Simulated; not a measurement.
# What DFT gives for YPb₃

```
CELL_PARAMETERS angstrom
4.85294 0.00000 0.00000
0.00000 4.85294 0.00000
0.00000 0.00000 4.85294
ATOMIC_POSITIONS crystal
Y 0.00000 0.00000 0.00000
Pb 0.00000 0.50000 0.50000
Pb 0.50000 0.00000 0.50000
Pb 0.50000 0.50000 0.00000
```

Single point with PBEsol, no spin polarisation. Cutoff 420 eV, PAW datasets, 7×7×7 Γ-centred k mesh, fermi-dirac filling (width 0.1 eV).

Q: Give the Bader charges.

A: Bader charges in e: Y +1.39, Pb -0.46. In the mean Y gives up most and Pb takes most.

Q: Is it stable against the elements?

A: -0.35 eV an atom against the elements' usual phases (free molecules for gases, crystals otherwise, with no correction for O₂ or N₂), so it is bound against them; other compounds may still compete. Relaxing would lower it.

Q: What do density and ELF say about some of the short contacts?

A: Y–Pb at 3.43 Å: least valence density 0.12 e/Å³ and ELF 0.15 there. Pb–Pb at 3.43 Å: least valence density 0.14 e/Å³ and ELF 0.23 there. Both are smooth PAW fields, read partly inside the augmentation spheres.

Q: Is there a gap?

A: It is a metal, with about 2.4 states/eV a cell as the mean within 0.25 eV of the Fermi level, mostly Pb p (57 %) and Y d (29 %).

Q: What does the stress say?

A: The pressure is -1.5 GPa (compression positive), so with the atoms held at these fractions the cell would first shrink.

Origin: a known structure type with other elements, at an estimated volume, so it need not be a known compound.

Time and hardware: the run behind this (4 atoms in its input) took 18 s of wall time on one thread (processor not recorded). The program was a development build.
